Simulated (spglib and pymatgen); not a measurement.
## PtS₂ in P-3m1

Space group P-3m1 (No. 164); a = 3.549 Å, b = 3.549 Å, c = 5.597 Å, α = 90.00°, β = 90.00°, γ = 120.00°

```tsv
atom	site	symmetry	x	y	z
Pt	1a	-3m.	0.0000	0.0000	0.0000
S	2d	3m.	0.3333	0.6667	0.2203
```

Question: Generate every atomic position in the conventional cell.

Answer: 3 atoms, in fractional coordinates:

```tsv
atom	x	y	z
Pt	0.0000	0.0000	0.0000
S	0.3333	0.6667	0.2203
S	0.6667	0.3333	0.7797
```

Structure: Materials Project mp-762, relaxed with DFT. Analysis: spglib and pymatgen, 0.01 Å.
